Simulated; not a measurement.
Here is the system:

Mg2BeN2:
```xyz
5
Lattice="-1.5576 1.5576 5.4845 1.5576 -1.5576 5.4845 1.5576 1.5576 -5.4845" Properties=species:S:1:pos:R:3 pbc="T T T"
Mg     0.0000     0.0000     7.2902
Mg     0.0000     0.0000     3.6787
Be     0.0000     0.0000     0.0000
N      0.0000     0.0000     9.4440
N      0.0000     0.0000     1.5250
```

This is the r²SCAN-relaxed structure.

All from r²SCAN in a plane-wave PAW code, unless another level is named. Estimate the electron effective mass.

0.20, 0.20, 0.30 mₑ (principal values).

What about the HSE06 gap on the r²SCAN cell?

1.99 eV.

And the hole effective mass?

0.41, 1.5, 21 mₑ (principal values).

Next, the formation energy from the elements (no fitted shifts)?

-0.92 eV/atom.

Next, the valence-band maximum?

on the M–S line, 44 % of the way from M.

Next, the conduction-band minimum?

at Γ.

Space group I4/mmm. The start of the workflow was typed in or built on a structure type; neither database checked (COD, Materials Project) lists it. Whether it is the stable phase at ambient conditions was not checked. Symmetry was held in the r²SCAN relaxation; whether a distortion lowers the energy is not shown. The references are the lowest solids computed at this level, not always the standard phases (solids in place of the gases).

Potentials: the earlier of the program's two PAW sets. The files were generated under PBE; for other functionals the program regenerates the frozen cores, and for LDA and PBEsol the local potential too.
